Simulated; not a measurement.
SiO$_{2}$:
Space group P4₂/mnm (No. 136); a = 4.2357 Å, b = 4.2357 Å, c = 2.6900 Å, α = 90.00°, β = 90.00°, γ = 90.00°

```csv
atom,site,symmetry,x,y,z
Si,2a,m.mm,0.0000,0.0000,0.0000
O,4f,m.2m,0.3070,0.3070,0.0000
```

Relaxed at zero pressure with PBE (plane waves, PAW).

The volume is lowered by 3 % and shape and atoms relax at that volume. What pressure results, and how do the axes share the change?

8.6 GPa; a -1.2 %, b -1.2 %, c -0.5 %; the energy rises by 6 meV/atom.

The gap sampled on the k-mesh is 5.05 eV before. And after?

5.51 eV.

Give the new structure.


Space group P4₂/mnm (No. 136); a = b = 4.183 Å, c = 2.675 Å, α = β = γ = 90.00°

```
atom  site  symmetry       x       y       z
----  ----  --------  ------  ------  ------
Si      2a      m.mm  0.0000  0.0000  0.0000
O       4f      m.2m  0.3056  0.3056  0.0000
```

The phase is kept; no other phase was compared at this pressure.

Space group P4_2/mnm (rutile). This is a known high-pressure phase of the composition, computed here at zero pressure and temperature. Symmetry was held in the PBE relaxation; its stability against distortions is not shown here.

Potentials: the earlier of the program's two PAW sets.
